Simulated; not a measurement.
**How far is this Zn₂InO from the hull?**

Theory: DFT PBE, scalar-relativistic, plane waves, PAW. All cells share a 420 eV cutoff and Γ-centred k meshes spaced at most about 0.3 Å⁻¹ (about 0.25 or finer for metals, 2π included). No spin polarisation.

Energies over the elements count from the elements' standard structures at the same level (O₂ as a molecule), with no fitted energy shifts.

All energies are static (0 K, no zero-point motion). In Zn2InO P6/mmm an odd number of electrons in the primitive cell allows no gap without spin; a larger cell or a magnetic state could open one.

The competitors are the elements and 9 reference phases of this chemical system (from databases or known types, among them In2O3, InO2, Zn3In, Zn3In2O6, Zn5O12, ZnIn2O4, ZnIn3, ZnO), relaxed at the same level; other known phases may be missing.

The candidate was reached from: NaLi2N type (P6/mmm).

```cif
data_structure
_symmetry_space_group_name_H-M 'P 1'
_symmetry_Int_Tables_number 1
_cell_length_a 4.1659
_cell_length_b 4.1659
_cell_length_c 5.4755
_cell_angle_alpha 90.000
_cell_angle_beta 90.000
_cell_angle_gamma 120.000
_cell_volume 82.29
loop_
_atom_site_label
_atom_site_type_symbol
_atom_site_fract_x
_atom_site_fract_y
_atom_site_fract_z
_atom_site_occupancy
Zn1 Zn 0.33333 0.66667 0.00000 1
Zn2 Zn 0.66667 0.33333 0.00000 1
In1 In 0.00000 0.00000 0.50000 1
O1 O 0.00000 0.00000 0.00000 1
```

The lowest competing mixture at this composition:

```
phase       space group             source  share of atoms  ΔE_f (eV/atom)
   Zn                 -            element          0.2500         -0.0039
   In                 -            element          0.2500         -0.0017
  ZnO  P6_3mc (No. 186)  Materials Project          0.5000          -1.424
```

The lowest database cells of Zn (-0.0039) and In (-0.0017) lie slightly below the reference, hence the non-zero entries.

Question: What are the hull's energy here, the candidate's formation energy and its margin?

Answer: The hull lies at -0.713 eV/atom, the weighted sum of the last column. The candidate has 0.095 eV/atom, which is 0.81 eV/atom above it. The candidate matches no cell in the subsets of the Crystallography Open Database and the Materials Project at hand. A phase this far over the hull is unlikely to be made.
